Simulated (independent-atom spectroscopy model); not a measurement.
# Angle-resolved photoemission from 0.58 nm HfN on SrTiO₃

Model calculation of the angle-resolved photoelectron peak ratio of a uniform film on a substrate, with effective attenuation lengths from TPP-2M inelastic mean free paths (nominal band gaps) corrected for elastic scattering by the single-scattering albedo, Dirac-Hartree-Slater cross sections, magic-angle geometry in the dipole approximation. Angles are from the surface normal. Film HfN (12.22 g/cm³) on SrTiO₃ (5.12 g/cm³), photon energy 1486.7 eV, peaks Hf 4d5/2 (film) and O 1s (substrate).

Attenuation lengths: 1.55 nm for the film peak in the film, 1.23 nm for the substrate peak in the film and 1.58 nm in the substrate.

The ratio is R = R∞·[1 − exp(−d/(L_f cos θ))]/exp(−d/(L_s cos θ)), with L_f and L_s the first two lengths and R∞ = 2.256 the ratio of the bulk signals, which holds the third.

```
emission angle (°)  film/substrate ratio
                 0                  1.13
                10                  1.15
                20                  1.22
                30                  1.36
                40                  1.61
                45                  1.80
                50                  2.07
                55                  2.45
```
